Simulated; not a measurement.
In DFT-r²SCAN with PAW potentials, TiO₂ in the orthorhombic phase (Pnma; Ti on 4c, O on 4c, O on 4c) relaxes to a = 5.841 Å, b = 3.720 Å, c = 9.043 Å. O on 4c has 2 nearest neighbours from 1.77 Å (bent). Its formation energy from the elements is -3.23 eV/atom, with no fitted shifts.

The Kohn–Sham gap is 3.56 eV (indirect). HSE06 on the same cell gives 4.77 eV. The electron mass is 1.3, 2.0, 13 mₑ (principal values). The hole mass is 1.6, 2.6, 9.9 mₑ (principal values).

Bader charges are Ti +2.33, O -1.22 to -1.11 e.

The workflow started from a Materials Project entry (that database holds measured and hypothetical structures alike); the Crystallography Open Database files this formula in space group No. 62, but the cells were not matched. It is not the phase usual at ambient conditions (space group No. 61, 136, 141). Symmetry was held in the r²SCAN relaxation; whether a distortion lowers the energy is not shown. No spin polarisation was allowed. The references are the lowest solids computed at this level, not always the standard phases (solids in place of the gases).

Potentials: the later of the program's two PAW sets.
